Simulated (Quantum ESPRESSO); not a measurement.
# Electric field gradients in YF₃

```
CELL_PARAMETERS angstrom
      6.38818     0.00000     0.00000
      0.00000     6.85620     0.00000
      0.00000     0.00000     4.35540
ATOMIC_POSITIONS crystal
  Y  0.63083 0.75000 0.93670
  Y  0.36917 0.25000 0.06330
  Y  0.86917 0.25000 0.43670
  Y  0.13083 0.75000 0.56330
  F  0.16554 0.43706 0.38136
  F  0.83446 0.56294 0.61864
  F  0.33446 0.56294 0.88136
  F  0.66554 0.43706 0.11864
  F  0.66554 0.06294 0.11864
  F  0.33446 0.93706 0.88136
  F  0.83446 0.93706 0.61864
  F  0.16554 0.06294 0.38136
  F  0.52183 0.25000 0.58598
  F  0.47817 0.75000 0.41402
  F  0.97817 0.75000 0.08598
  F  0.02183 0.25000 0.91402
```
The geometry is a computed Materials Project entry, not a measured one. It is YF3 in Pnma; whether this form has been observed was not checked. Stability against distortions was not tested. The run has no spin polarisation.

Convention: |Vzz| is the largest principal value, η_Q = (Vxx − Vyy)/Vzz, |C_Q| = |eQVzz/h|. Cores are frozen. Against all-electron runs on small test molecules, this scheme's |Vzz| missed by −6 to +4 % (−29 % in KF) on F. Y had no test against all-electron runs.

Task: What do the calculations give at each independent site (field gradients by PBE PAW (JTH datasets; density from pw.x of a modified build of Quantum ESPRESSO, gradients reconstructed from it by a script), 22.5 Ha, k-mesh 4×4×5 through Γ)?

Result: 
```csv
site,site symmetry,Vzz (a.u.),η_Q,∣C_Q∣ (MHz)
"Y (atoms 1, 2, 3, 4)",m,0.655,0.45,–
"F1 (atoms 5, 6, 7, 8, 9, 10, …)",1,-0.546,0.48,–
"F2 (atoms 13, 14, 15, 16)",m,-0.586,0.38,–
```
